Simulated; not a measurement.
MoP₄Si₂:
```xyz
7
Lattice="3.4521 0.0000 0.0000 -1.7261 2.9896 0.0000 0.0000 0.0000 45.0000" Properties=species:S:1:pos:R:3 pbc="T T F"
P      0.0000     1.9931    17.8571
Si     1.7261     0.9965    18.8621
P      1.7261     0.9965    21.0851
Mo     0.0000     0.0000    22.5000
P      1.7261     0.9965    23.9149
Si     1.7261     0.9965    26.1379
P      0.0000     1.9931    27.1429
```
The layer is periodic in x and y and isolated along z.

Relaxed with r²SCAN+D4. Special points in fractions of this cell's reciprocal vectors: Γ (0.000, 0.000, 0.000); M (0.500, 0.000, 0.000); K (0.333, 0.333, 0.000).

Task: List the band energies nearest the valence-band maximum at these points for r²SCAN+D4 (plane waves, PAW).

Result: In eV from the valence-band maximum; about four levels below and three above (degenerate sets whole), none deeper than 8.9 eV; points with the same levels are listed once.

| k | below | above |
|---|---|---|
| Γ | -1.19 -1.19 -1.14 -1.14 -0.29 | 2.74 2.74 2.88 2.88 |
| M | -2.44 -1.32 -1.03 -0.94 | 1.55 1.63 1.64 |
| K | -2.22 -1.99 -1.85 0.00 | 0.75 1.76 2.66 |

Space group P-6m2 (MA2Z4 (prismatic core, outer Z over the empty site)-type). The layer was typed in or built on a layer type; whether it exists free-standing was not checked. The r²SCAN+D4 relaxation kept the symmetry of its start; its stability against distortions is not shown here. No spin polarisation was allowed. Scalar-relativistic: spin–orbit coupling is off unless named, which matters more the heavier the elements.

Potentials: the later of the program's two PAW sets.
